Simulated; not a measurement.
FeBiO3:
```yaml
crystal:
  lattice:
    - [5.20194, 0.00000, 0.00000]
    - [0.00000, 5.20194, 0.00000]
    - [0.00000, 0.00000, 4.76704]
  atoms:
    - { symbol: Fe, position: [0.00000, 0.00000, 0.47479] }
    - { symbol: Fe, position: [0.50000, 0.50000, 0.47479] }
    - { symbol: Bi, position: [0.00000, 0.50000, 0.04074] }
    - { symbol: Bi, position: [0.50000, 0.00000, 0.04074] }
    - { symbol: O, position: [0.50000, 0.50000, 0.85956] }
    - { symbol: O, position: [0.00000, 0.00000, 0.85956] }
    - { symbol: O, position: [0.25000, 0.75000, 0.33346] }
    - { symbol: O, position: [0.25000, 0.25000, 0.33346] }
    - { symbol: O, position: [0.75000, 0.25000, 0.33346] }
    - { symbol: O, position: [0.75000, 0.75000, 0.33346] }
```

Relaxed with PBEsol. The run started spin-polarised and ended C-type antiferromagnetic (the two Fe moments opposite, parallel along c). Special points in fractions of this cell's reciprocal vectors: Γ (0.000, 0.000, 0.000); X (0.000, 0.500, 0.000); M (0.500, 0.500, 0.000); Z (0.000, 0.000, 0.500); R (0.000, 0.500, 0.500); A (0.500, 0.500, 0.500).

**Question.** List the band energies nearest the valence-band maximum at these points for plane-wave PAW PBEsol.

**Answer.** In eV from the valence-band maximum; about four levels below and three above (degenerate sets whole), none deeper than 8.9 eV; points with the same levels are listed once.

```json
[
 {"k": "Γ ↑", "below": "-1.37 -1.37 -1.24 0.00", "above": "0.41 1.48 1.48"},
 {"k": "X ↑", "below": "-1.58 -1.18 -0.78 -0.73", "above": "0.64 1.30 1.68"},
 {"k": "M ↑", "below": "-1.05 -0.93 -0.86 -0.86", "above": "0.98 1.16 1.52"},
 {"k": "Z ↑", "below": "-1.60 -1.60 -0.38 0.00", "above": "0.80 0.91 1.30 1.30"},
 {"k": "R ↑", "below": "-1.48 -1.21 -0.45 -0.31", "above": "0.79 1.30 1.46"},
 {"k": "A ↑", "below": "-0.75 -0.75 -0.74 -0.48", "above": "0.83 1.52 1.52"}
]
```

Space group P4mm. The first step of the workflow began from a Materials Project structure, measured or hypothetical; the Crystallography Open Database copy checked does not list it. It is not the phase usual at ambient conditions (space group No. 161). The cell was relaxed with PBEsol under the symmetry of its start, as lowered by the spin order; whether a distortion lowers the energy is not shown. The final state is antiferromagnetic, chosen from 5 collinear starts compared on coarse meshes (ties went to the first, and starts can fall back to one state), not a proven ground state. No Hubbard U is applied. Point labels and valley counts follow the cell and symmetry of the run, lower than the named group. Scalar-relativistic: spin–orbit coupling is off unless named, which matters more the heavier the elements.

Potentials: the later of the program's two PAW sets.
